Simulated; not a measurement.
Input:

SiC$_{3}$:
```
CELL_PARAMETERS angstrom
      2.78338     0.00000     0.00000
      0.00000     2.78338     0.00000
      0.00000     0.00000     4.09706
ATOMIC_POSITIONS crystal
  C  0.00000 0.00000 0.00000
  C  0.00000 0.50000 0.78938
  Si 0.50000 0.50000 0.50000
  C  0.50000 0.00000 0.21062
```

This is the PBEsol-relaxed structure. Tensor components refer to the Cartesian frame of this cell.

**Question.** All from plane-wave PAW PBEsol, unless another level is named. Give the Young's modulus.

**Answer.** 607 GPa.

**Question.** Predict the elastic constants (relaxed ions, GPa).

**Answer.** C11 = 655, C12 = 26.2, C13 = 144, C33 = 683, C44 = 308, C66 = 177.

**Question.** Predict the highest zone-centre frequency (without LO–TO term).

**Answer.** 31.49 THz.

Space group P-4m2. The start of the workflow was typed in or built on a structure type; neither database checked (COD, Materials Project) lists it. Its standing as an ambient phase is unchecked. The PBEsol relaxation kept the symmetry of its start; its stability against distortions is not shown here. Its formation energy is positive at this level, so the cell may be metastable or incomplete.

Potentials: the earlier of the program's two PAW sets. The files were generated under PBE; for other functionals the program regenerates the frozen cores, and for LDA and PBEsol the local potential too.
